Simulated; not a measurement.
Values for one crystal, relaxed and computed with r²SCAN (plane waves, PAW); other levels are named.

| Property | Value |
|---|---|
| Volume per atom | 24.51 Å³ |
| Band gap | 2.43 eV (direct) |
| Electron effective mass, band 2 of 2 at the edge | 0.14 along [100], 0.17 along [110], 0.21 along [111] (mₑ) |
| Bulk modulus (Birch–Murnaghan fit) | 78.3 GPa |
| Valence-band maximum | at Γ |
| Hole effective mass, band 2 of 3 at the edge | 2.9 along [100], 0.66 along [110], 0.33 along [111] (mₑ) |
| Pressure derivative B′ | 5.2 |

Q: Which of these materials gives this?
A. Nd2HgS4, spinel
B. ZnS, NiAs type
C. Au2S, Pn-3m (S on 2a, Au on 4c)
D. MnS, nearly rock salt

A: C, Au2S, Pn-3m (S on 2a, Au on 4c)

The first step of the workflow began from a Materials Project structure, measured or hypothetical; the Crystallography Open Database files this formula in space group No. 224, but the cells were not matched. Whether it is the stable phase at ambient conditions was not checked. The r²SCAN relaxation kept the symmetry of its start; whether a distortion lowers the energy is not shown. Scalar-relativistic: spin–orbit coupling is off unless named, which matters more the heavier the elements.

Potentials: the later of the program's two PAW sets.
